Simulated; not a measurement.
EuS:
```
CELL_PARAMETERS angstrom
      0.00000     2.92507     2.92507
      2.92507     0.00000     2.92507
      2.92507     2.92507     0.00000
ATOMIC_POSITIONS crystal
  Eu 0.00000 0.00000 0.00000
  S  0.50000 0.50000 0.50000
```
Starting moments (μB, in the order of the atoms Eu S): 7.1 -0.1.

A property workflow with PBE in a plane-wave PAW code, all on one shared machine, so costs are rough. They are CPU times relative to one bare SCF run on the 12×12×12 mesh, and much of their spread comes from the meshes listed.

```tsv
step	k-mesh, cutoff	relative cost
first relaxation (coarse mesh)	7×7×7, 420 eV	1
final relaxation	12×12×12, 420 eV	…
SCF, bands and DOS	12×12×12, 420 eV	4
elastic tensor (finite strains)	25×25×25, 420 eV	…
Bader charges	12×12×12, 420 eV	…
six volumes for the equation of state	12×12×12, 420 eV	6
```

Estimate the withheld costs.


- Bader charges, relative cost: 2
- final relaxation, relative cost: 3
- elastic tensor (finite strains), relative cost: 80

Two routes to the bulk modulus. The equation of state gives 51.2 GPa at cost 6; the elastic tensor gives K_Reuss = 51.8 GPa at cost 80, with the shear constants besides. The equation of state is cheaper, in part as the elastic run took a denser mesh. The moduli differ by 1.2 %.

Space group Fm-3m (rock salt). The cell was relaxed with PBE under the symmetry of its start. The runs shown start from the moments given; the last run of the workflow is ferromagnetic, chosen from 3 collinear starts compared on coarse meshes (ties went to the first, and starts can fall back to one state), not a proven ground state. Caveat: open 4f shells can settle in a state that is not the lowest. No Hubbard U is applied. As this level gives no gap, shear constants depend on the k-mesh and smearing (Fermi–Dirac, 0.1 eV here). Spin–orbit coupling is left out wherever it is not named.

Potentials: the later of the program's two PAW sets.
